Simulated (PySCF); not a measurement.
A molecule has these computed properties:

```
Quantity                                                                                               Result
-------------------------------------------------------------------------------------------------  ----------
mean static polarisability (B3LYP/def2-TZVPD, PySCF; gas phase, geometry r2SCAN-D4/def2-TZVP)      51.5 bohr³
orbital gap (PBE/def2-TZVPD, PySCF; gas phase, geometry B3LYP-D3(BJ)/def2-TZVP)                       1.07 eV
highest occupied level (PBE0/def2-TZVPD, PySCF; gas phase, geometry B3LYP-D3(BJ)/def2-TZVP)         -13.21 eV
mean static polarisability (CAM-B3LYP/def2-TZVPD, PySCF; gas phase, geometry r2SCAN-D4/def2-TZVP)  51.0 bohr³
orbital gap (PBE0/def2-TZVPD, PySCF; gas phase, geometry B3LYP-D3(BJ)/def2-TZVP)                      2.91 eV
orbital gap (CAM-B3LYP/def2-TZVPD, PySCF; gas phase, geometry r2SCAN-D4/def2-TZVP)                    5.11 eV
orbital gap (B3LYP/def2-TZVPD, PySCF; gas phase, geometry r2SCAN-D4/def2-TZVP)                        2.49 eV
highest occupied level (PBE/def2-TZVPD, PySCF; gas phase, geometry B3LYP-D3(BJ)/def2-TZVP)          -12.24 eV
mean static polarisability (ωB97X/def2-TZVPD, PySCF; gas phase, geometry B3LYP-D3(BJ)/def2-TZVP)   52.7 bohr³
```

Q: To which candidate do these values belong?
A. I2Zn (SMILES [I][Zn][I])
B. IZn+ (SMILES [Zn+][I])
C. H3NZn (SMILES [NH2][ZnH])
D. H4SeSiZn (SMILES [SiH3][Zn][SeH])

A: B, IZn+ (SMILES [Zn+][I]). The others differ: H3NZn (SMILES [NH2][ZnH]) has orbital gap 4.44 eV (PBE/def2-TZVPD, PySCF; gas phase, geometry PBE0-D3(BJ)/def2-TZVP) and highest occupied level -5.52 eV (PBE/def2-TZVPD, PySCF; gas phase, geometry PBE0-D3(BJ)/def2-TZVP); H4SeSiZn (SMILES [SiH3][Zn][SeH]) has orbital gap 3.84 eV (PBE/def2-TZVPD, PySCF; gas phase, geometry B3LYP-D3(BJ)/def2-SVP) and highest occupied level -5.85 eV (PBE/def2-TZVPD, PySCF; gas phase, geometry B3LYP-D3(BJ)/def2-SVP); I2Zn (SMILES [I][Zn][I]) has orbital gap 3.89 eV (PBE/def2-TZVPD, PySCF; gas phase, geometry PBE-D3(BJ)/def2-SVP) and highest occupied level -6.73 eV (PBE/def2-TZVPD, PySCF; gas phase, geometry PBE-D3(BJ)/def2-SVP).
